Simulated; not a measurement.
Unnamed-code input:

Unnamed-code input:
```yaml
crystal:
  lattice:
    - [4.31558, 0.0, 0.0]
    - [0.0, 2.85653, 0.0]
    - [0.0, 0.0, 4.40525]
  atoms:
    - { symbol: Ru, position: [0.25, 0.0, 0.812] }
    - { symbol: Ru, position: [0.75, 0.0, 0.188] }
    - { symbol: Al, position: [0.25, 0.5, 0.313] }
    - { symbol: Al, position: [0.75, 0.5, 0.687] }
kpoints:
  mp_grid: { grid: [8, 11, 8] }
hamiltonian:
  xc: r2scan
  pseudopotentials: { paw: { folder: ./paw }, kind: paw }
scf:
  occupations: { method: gaussian, width: 0.1 }
relax:
  f_tol: 0.02
  max_steps: 150
  cell: {}
output: { eigenvalues: true }
```

Output (shortened):

```
Relaxation: its limit of steps is 150 (relax.max_steps)
Pseudopotentials: kind: paw
Pseudopotential: Ru, paw, valence charge 16
Pseudopotential: Al, paw, valence charge 3
Functional definition: r2SCAN
Crystal: 4 atoms, lattice volume = 54.306 Å³
Basis set: ecut = 500 eV, 1397 PW (Γ), exchange–correlation on 128×96×144 points (64 copies of the dense FFT grid, shifted against one another)
Bands: 23, of which v1, the nominal top of the filled ones, is band 19 counted from 1 (18 counted from 0)
Symmetry: 8 space group operations
Space group: Pmma (ITA 51), of the structure as read, at distance tolerance 3.8e-5 Å
k-points: 150 of 704
PAW frozen core: Ru, regenerated for the run's functional
PAW frozen core: Al, regenerated for the run's functional
Initial density: superposition of atomic densities (chi_scale 0.1, normalization cell, long waves kept (reshape's long-wave potential 0.00 eV rms))
Initial wavefunctions: pseudopotential atomic-orbital guess
Eigensolver: davidson
Functional: x = r2scan, c = r2scan; τ floored in thin density (d = 2e-4 eV/Å³)
all-band conjugate gradients solve this SCF's bands
the search or the solves at the SCF's close seem to have found levels that the self-consistency loop had missed (the run counts 1) …
SCF 1 converged in 8 iterations: F = -12864.597355 eV  dr2 = 1.50e-8
relax step   1: F+E_penalty+E_count = -12864.59735516 eV  Δ(F+E_penalty+E_count) = +0.000e0 eV  max|allowed force component| = 1.343e0 eV/Å  Δτ_max = 0.0000 Å  P = -1.356 GPa  Ω = 54.306 Å³  (8 SCF iters, dr2 threshold 1.00e-7 eV, accepted)
density extrapolation: transplant  |δρ|_rms = 4.960e-2 e/Å³  SAD shift = 4.149e-1 e/Å³
Crystal: 4 atoms, lattice volume = 54.086 Å³
Basis set: ecut = 500 eV, 1387 PW (Γ), exchange–correlation on 128×96×144 points (64 copies of the dense FFT grid, shifted against one another)
Initial density: handed on by an earlier stage of this run
Initial wavefunctions: those handed on with the density
SCF 2 converged in 9 iterations: F = -12865.068425 eV  dr2 = 2.34e-8
relax step   2: F+E_penalty+E_count = -12865.06842457 eV  Δ(F+E_penalty+E_count) = -4.711e-1 eV  max|allowed force component| = 4.928e-1 eV/Å  Δτ_max = 0.1571 Å  P = -3.262 GPa  Ω = 54.086 Å³  energy of the carried Pulay correction = +5.411e-5 eV  (9 SCF …
density extrapolation: transplant  |δρ|_rms = 5.245e-2 e/Å³  SAD shift = 2.317e-1 e/Å³
Crystal: 4 atoms, lattice volume = 52.276 Å³
Basis set: ecut = 500 eV, 1351 PW (Γ), exchange–correlation on 128×96×144 points (64 copies of the dense FFT grid, shifted against one another)
the search or the solves at the SCF's close seem to have found levels that the self-consistency loop had missed (the run counts 1) …
SCF 3 converged in 7 iterations: F = -12865.156453 eV  dr2 = 2.83e-8
relax step   3: F+E_penalty+E_count = -12865.15645263 eV  Δ(F+E_penalty+E_count) = -8.803e-2 eV  max|allowed force component| = 3.354e-1 eV/Å  Δτ_max = 0.1021 Å  P = +3.550 GPa  Ω = 52.276 Å³  energy of the carried Pulay correction = +5.077e-4 eV  (7 SCF …
density extrapolation: transplant  |δρ|_rms = 5.400e-2 e/Å³  SAD shift = 6.455e-2 e/Å³
Crystal: 4 atoms, lattice volume = 52.994 Å³
Basis set: ecut = 500 eV, 1371 PW (Γ), exchange–correlation on 128×96×144 points (64 copies of the dense FFT grid, shifted against one another)
the search or the solves at the SCF's close seem to have found levels that the self-consistency loop had missed (the run counts 15) …
SCF 4 converged in 6 iterations: F = -12865.180398 eV  dr2 = 2.19e-7
relax step   4: F+E_penalty+E_count = -12865.18039795 eV  Δ(F+E_penalty+E_count) = -2.395e-2 eV  max|allowed force component| = 1.028e-1 eV/Å  Δτ_max = 0.0450 Å  P = +0.300 GPa  Ω = 52.994 Å³  energy of the carried Pulay correction = +3.259e-4 eV  (6 SCF …
density extrapolation: transplant  |δρ|_rms = 5.355e-2 e/Å³  SAD shift = 8.811e-3 e/Å³
Crystal: 4 atoms, lattice volume = 53.064 Å³
SCF 5 converged in 5 iterations: F = -12865.181904 eV  dr2 = 3.36e-7
relax step   5: F+E_penalty+E_count = -12865.18190366 eV  Δ(F+E_penalty+E_count) = -1.506e-3 eV  max|allowed force component| = 1.877e-3 eV/Å  Δτ_max = 0.0139 Å  P = -0.008 GPa  Ω = 53.064 Å³  energy of the carried Pulay correction = +3.083e-4 eV  (5 SCF …
Crystal: 4 atoms, lattice volume = 53.064 Å³
Basis set: ecut = 500 eV, 1371 PW (Γ), exchange–correlation on 128×96×128 points (64 copies of the dense FFT grid, shifted against one another)
Initial wavefunctions: pseudopotential atomic-orbital guess (no wavefunctions were taken with the density)
SCF 6 converged in 6 iterations: F = -12865.181748 eV  dr2 = 3.19e-11
relax step   6: F+E_penalty+E_count = -12865.18174847 eV  Δ(F+E_penalty+E_count) = +1.552e-4 eV  max|allowed force component| = 1.683e-3 eV/Å  Δτ_max = 0.0000 Å  P = -0.007 GPa  Ω = 53.064 Å³  stress off target by 1.21e-2 GPa  SCF on the basis re-selected at …
SCF converged after 6 iterations
Free energy (F): -12865.181748 eV
Harris-Foulkes:  -12865.181748 eV  (|F-HF|=1.09e-11)
Internal energy: -12865.166029 eV  (E = F + TS)
E sigma→0 (E₀):  -12865.173889 eV
Entropy (-TS):   -0.015719 eV (-3.930 meV/atom)
Fermi energy:    16.064522 eV
--- Per-component energies (eV) ---
  E_band       = -270.641414
  E_kinetic    = 976.963249
  E_local      = -3605.231633  (includes V_loc(G=0)·N_el)
  E_nonlocal   = 850.133412
  E_hartree    = 1309.481679
  E_xc         = -400.866032
  E_vxc        = -548.543954  (∫ρ·V_xc dr)
  E_paw        = -7993.182796  (= ΣΔE_a)
  E_vpaw       = -601.343979  (= ΣTr[D̂ρ^β])
  E_aug_tail   = 0.001180  (compensation charges beyond the density's cutoff)
  E_vtau       = 38.417187  (kinetic-family band-sum trace: ∫τ·v_τ [+ j·A + Jᵃ·Aᵃ] dr)
  E_ewald      = -4001.722967
  E_core_change = -0.742121  (= ΣΔE_core)
  E_smearing   = -0.015719  (= −TS)
  E_closure    = 0.000000  (closes the sum)
  Σ components = -12865.181748   (vs F -12865.181748, Δ=0.00e0)
--- Forces (eV/Å), atoms counted from 1 ---
  atom   1  Ru     0.00000000     0.00000000    -0.00024154
  atom   2  Ru     0.00000000     0.00000000     0.00024154
  atom   3  Al     0.00000000     0.00000000    -0.00168348
  atom   4  Al     0.00000000     0.00000000     0.00168348
  max |Σ_I F_I| component: 0.00e0 eV/Å
--- Stress (GPa, compression-positive) ---
        0.001429       0.000000       0.000000
        0.000000      -0.010857       0.000000
        0.000000       0.000000      -0.012133
  P = ⅓ Tr σ = -0.0072 GPa (-0.072 kbar)
  The stress holds the Pulay correction. Without it, at fixed plane waves, as pw.x and ABINIT print it: P = -0.0485 GPa
  The stress includes an estimate of the error left by incomplete SCF convergence (largest component -0.0003 GPa).
--- Band table (eV; the first three rows and the last of 150) ---
  k-point 0: bands = ["-57.8711", "-57.8343", "-27.2473", "-27.2473", "-27.0381", "-27.0381", "-27.0315", "-26.9892", "5.8294", "9.6806", "12.3019", "12.3106", "12.8746", "14.5661", "14.5669", "14.7480", "14.7481", "16.1978", "16.1981", "16.2149", "17.7859", …
  k-point 1: bands = ["-57.8696", "-57.8357", "-27.2402", "-27.2394", "-27.0470", "-27.0462", "-27.0299", "-26.9908", "5.9890", "9.7242", "12.3597", "12.3676", "12.5584", "14.4202", "14.5537", "14.7672", "14.7981", "16.0110", "16.0772", "16.1368", "17.9594", …
  k-point 2: bands = ["-57.8656", "-57.8396", "-27.2198", "-27.2170", "-27.0720", "-27.0691", "-27.0254", "-26.9955", "6.4561", "9.6637", "12.0438", "12.5099", "12.5314", "14.0588", "14.4691", "14.8320", "14.9428", "15.4500", "15.7869", "15.9659", "18.4156", …
  k-point 149: bands = ["-57.8354", "-57.8354", "-27.2489", "-27.2489", "-27.2287", "-27.2287", "-26.9971", "-26.9971", "9.6889", "9.6889", "12.7543", "12.7543", "14.5101", "14.5101", "14.5358", "14.5358", "14.7600", "14.7600", "14.8156", "14.8156", …
  band table: 23 of 23 bands, residual norms ≤ 1.0e-3 eV
--- Relaxed structure (5 steps of the walk, 5 accepted, 1 SCFs on fresh bases) ---
  F+E_penalty+E_count = -12865.18174847 eV   max|allowed force component| = 1.683e-3 eV/Å   (the final SCF, on the basis selected at the relaxed cell)
to start a new deck from the relaxed geometry:
  cell:  # Å, volume = 53.0640 Å³
    - [4.213187794216008, 0.0, 0.0]
    - [0.0, 2.9892166827679985, 0.0]
    - [0.0, 0.0, 4.213392481143668]
  atoms:
    - { symbol: Ru, position: [0.25, 0.0, 0.7500704119976153] }
    - { symbol: Ru, position: [0.7499999999999999, 0.0, 0.24992958800238466] }
    - { symbol: Al, position: [0.25, 0.5, 0.2501117317213438] }
    - { symbol: Al, position: [0.7499999999999999, 0.5, 0.7498882682786561] }
```

Cost: roughly 2.7 core-minutes on shared cores.

The starting cell is a made-up one of space group Pmma, and that symmetry was held in the r²SCAN relaxation. It relaxed to very nearly the CsCl type (Pm-3m), with a small tetragonal distortion left. The k-mesh doesn't have the cubic symmetry and can itself cause such a distortion, so it is no sign that RuAl is tetragonal. The run is not spin-polarised. Spin–orbit coupling is left out wherever it is not named.

Potentials: the earlier of the program's two PAW sets. The files were generated under PBE; for other functionals the program regenerates the frozen cores, and for LDA and PBEsol the local potential too.

The unnamed code is a plane-wave DFT program.
